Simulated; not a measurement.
A: hypothetical ZrS2 (fluorite), a = 6.256 Å, b = 6.256 Å, c = 6.256 Å, α = 90.00°, β = 90.00°, γ = 90.00°
B: MgSe (rock salt), a = b = c = 5.472 Å, α = β = γ = 90.00°
C: NiO (rock salt), a = b = c = 4.189 Å, α = β = γ = 90.00°

Scan: energy against volume (even scaling of the relaxed cell, symmetry kept). One method and one kind of scan serve all of them; meshes and ranges differ. All were relaxed with their symmetry unable to fall. NiO is run spin-polarised and with no Hubbard U; the real compound is an antiferromagnetic insulator, a state that this run doesn't describe. Relaxed NiO ends ferromagnetic. ZrS2 is run without spin polarisation. ZrS2 was placed on the fluorite prototype; in this space group it isn't among the measured cells at hand, so it is a hypothetical phase, unless it forms under other conditions; the measured ambient cells at hand have space group No. 164. Other magnetic orders were not checked, so this need not be the ground state. (This holds for the magnetic or f-shell members.)

Task: Put the candidates in order of bulk modulus (fitted), highest first, for r2SCAN (plane waves to 500 eV, PAW, scalar-relativistic).

Result: C (215 GPa), A (111 GPa), B (66.2 GPa)

(A scan under strain: stresses follow from slopes of the energy per volume, elastic moduli from its curvatures.)
